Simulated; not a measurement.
## Ca2Nb2O6F: Nb-93 nuclear quadrupole resonance

Cell: a COD entry whose atoms were relaxed with PBE, the cell held.

Space group Fd-3m:1 (No. 227); a = 10.4280 Å.

| site | Wyckoff | site symmetry | x | y | z |
| --- | --- | --- | --- | --- | --- |
| Ca | 16d | .-3m | 0.1250 | 0.1250 | 0.6250 |
| Nb | 16c | .-3m | 0.6250 | 0.6250 | 0.1250 |
| O | 48f | 2.mm | 0.2950 | 0.5000 | 0.0000 |
| F | 8b | -43m | 0.0000 | 0.0000 | 0.5000 |

One atom of each set is listed; the run and its k-mesh use a cell of 22 atoms with edges of 7.37, 7.37, 7.37 Å.

All values are calculated (DFT, r2SCAN, plane waves and PAW, scalar-relativistic, 500 eV cutoff, Γ-centred 6×6×6 k-points, Fermi–Dirac smearing 0.05 eV), not measured.

Nb-93: I = 9/2, Q = -320.0 mb (year-2017 value). Static lattice, zero field.

**Question.** Predict the zero-field Nb-93 lines of each site.

**Answer.** For I = 9/2 and η = 0 the lines are |C_Q|/24 times 1, 2, 3 and 4; η shifts the lowest up most.

| site | atoms | V_zz (10²¹ V/m²) | C_Q (MHz) | η | line frequencies (MHz) |
| --- | --- | --- | --- | --- | --- |
| Nb | 4 | 8.54 | -66.1 | 0.00 | 2.75, 5.51, 8.26, 11.0 |

An axis of threefold or higher order runs through Nb, so V_zz lies along it and η is zero.

The run finds no gap above 0.1 eV (a metal, or nearly one), so the gradients can move by 10 % or more with the k-mesh. Without spin–orbit coupling (the program notes it for Nb) the gradients can shift by some per cent, and by up to a factor of two, as the program warns. Semilocal functionals can leave a metal where correlation in the d or f shell opens a gap in the real compound, and that would change the values at and beside Nb. The database positions were far from equilibrium, so the relaxed structure may not be the compound's real one.

The run behind this (22 atoms in its input) took 57 s of wall time on 2 threads of Arm Neoverse V2, with a peak memory of 1.6 GiB. Command: `dft run input.yaml --threads 2 --pin off --max-ram 5120MiB --backend cpu --events-out ev --progress --plain --runs-dir out`. The host was shared with other jobs. The program was a development build.
